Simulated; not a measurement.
SrZn₂As₂:
```
SrZn2As2
1.0
    4.21424     0.00000     0.00000
   -2.10712     3.64964     0.00000
    0.00000     0.00000     7.27101
Sr Zn As
1 2 2
Cartesian
  0.00000   0.00000   0.00000
  2.10712   1.21655   2.70050
  0.00000   2.43309   4.57051
  2.10712   1.21655   5.29193
  0.00000   2.43309   1.97908
```

Relaxed with r²SCAN. Special points in fractions of this cell's reciprocal vectors: Γ (0.000, 0.000, 0.000); M (0.500, 0.000, 0.000); K (0.333, 0.333, 0.000); A (0.000, 0.000, 0.500); L (0.500, 0.000, 0.500); H (0.333, 0.333, 0.500).

List the band energies nearest the valence-band maximum at these points for DFT-r²SCAN with spin–orbit coupling with PAW potentials.

In eV from the valence-band maximum; about four levels below and three above (degenerate sets whole), none deeper than 8.9 eV; points with the same levels are listed once.

```
k                    below                above
-  -----------------------  -------------------
Γ    -0.08 -0.08 0.00 0.00  0.63 0.63 1.21 1.21
M  -2.27 -2.27 -1.55 -1.55  0.91 0.91 3.03 3.03
K  -2.34 -2.34 -2.23 -2.23  3.47 3.47 3.48 3.48
A  -0.84 -0.84 -0.69 -0.69  0.66 0.66 1.97 1.97
L  -1.29 -1.29 -1.11 -1.11  1.28 1.28 1.77 1.77
H  -2.09 -2.09 -2.07 -2.07  2.28 2.28 2.31 2.31
```

Space group P-3m1. The first step of the workflow began from a Materials Project structure, measured or hypothetical; the Crystallography Open Database copy checked does not list it. Its standing as an ambient phase is unchecked. Symmetry was held in the r²SCAN relaxation; its stability against distortions is not shown here.

Potentials: the later of the program's two PAW sets.
